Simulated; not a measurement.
A starting guess for OsC:

```yaml
crystal:
  lattice:
    - [2.76180, 0.00000, 0.00000]
    - [-1.38090, 2.39179, 0.00000]
    - [0.00000, 0.00000, 2.69538]
  atoms:
    - { symbol: Os, position: [0.00000, 0.00000, 0.00000] }
    - { symbol: C, position: [0.66667, 0.33333, 0.50000] }
```

What pressure does plane-wave PAW PBE find here?

68.9 GPa.

Cell and atoms are relaxed under the start's symmetry. What changes?

The volume grows by 14.7 % and the energy changes by -258 meV/atom; space group P-6m2. Structure at the end of this first relaxation, on a coarse k-mesh:
```yaml
crystal:
  lattice:
    - [2.93853, 0.00000, 0.00000]
    - [-1.46927, 2.54484, 0.00000]
    - [0.00000, 0.00000, 2.73018]
  atoms:
    - { symbol: Os, position: [0.00000, 0.00000, 0.00000] }
    - { symbol: C, position: [0.66667, 0.33333, 0.50000] }
```

The cell is a constructed one: a structure type filled with these elements; neither database checked (COD, Materials Project) lists it. Whether it is the stable phase at ambient conditions was not checked. The PBE relaxation kept the symmetry of its start; whether a distortion lowers the energy is not shown. The run is not spin-polarised. Spin–orbit coupling is left out wherever it is not named.

Potentials: the earlier of the program's two PAW sets.
